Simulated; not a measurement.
Formation energies at 0 K from LDA in a plane-wave PAW code, against the elements in the same set-up, with no fitted corrections:

```
phase                                                 ΔH_f (eV/atom)
----------------------------------------------------  --------------
Ti3Al, P6_3/mmc (Al on 2c, Ti on 6h)                          -0.278
TiAl2, Cmmm (Ti on 4i, Al on 2b, Al on 2d, Al on 4j)          -0.444
TiAl3, Pmm2 (Ti on 1b, Al on 1d, Al on 1c, Al on 1a)          -0.248
TiAl, CsCl type                                               -0.269
```

Question: Is TiAl, CsCl type stable against these phases and the elements?

Answer: The lowest competing mixture is 0.60 TiAl2 + 0.40 Ti3Al (fractions of atoms) at -0.377 eV/atom, so it lies 108 meV/atom above it and would decompose. Phases missing here could only put it further above the lowest mixture, not make it stable. The usual tetragonal TiAl (L1_0) and TiAl3 (D0_22) are not among the rows.

Not the usual ambient phase: TiAl, CsCl type. Standing as an ambient phase not checked: TiAl2, Cmmm (Ti on 4i, Al on 2b, Al on 2d, Al on 4j); TiAl3, Pmm2 (Ti on 1b, Al on 1d, Al on 1c, Al on 1a). Perhaps ordered models of mixed-site phases: TiAl3, Pmm2 (Ti on 1b, Al on 1d, Al on 1c, Al on 1a). Elastically unstable at this level (C11 below C12): TiAl, CsCl type. All cells were relaxed under the symmetry of their starts (and spin orders); stability against distortions was not tested throughout. Rows with no word on spin ran without spin polarisation.

Potentials: the later of the program's two PAW sets.

Formation energies count from the lowest solids of the elements computed at the same level: fcc Al and, for Ti, the omega phase (P6/mmm), not the usual hcp.
